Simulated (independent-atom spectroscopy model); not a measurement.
Simulated ion backscattering from a thin film (Rutherford cross sections with L'Ecuyer screening, mean atomic weights, no energy loss or resonances); ideal resolution, and atoms about as light as the ion give no peak. Conditions: 1 MeV ⁴He ions, scattering angle 170°.

Q: Which composition gives this spectrum?

```
energy (keV)  relative intensity
         362                15.2
         732                52.7
         887               100.0
```

In this model the signal per atom, relative to the largest, is 0.0190 for the peak at 362, 0.176 for the peak at 732, 1.00 for the peak at 887.

A. CsVO₃
B. Cs₂V₄O₉
C. CsV₃O₈
D. Cs₂V₅O₁₃

A: C. Assignments: 362 O, 732 V, 887 Cs. Intensity over signal per atom gives O 15.2/0.0190 ≈ 800, V 52.7/0.176 ≈ 300, Cs 100.0/1.00 ≈ 100, in the ratio 8 : 3 : 1.
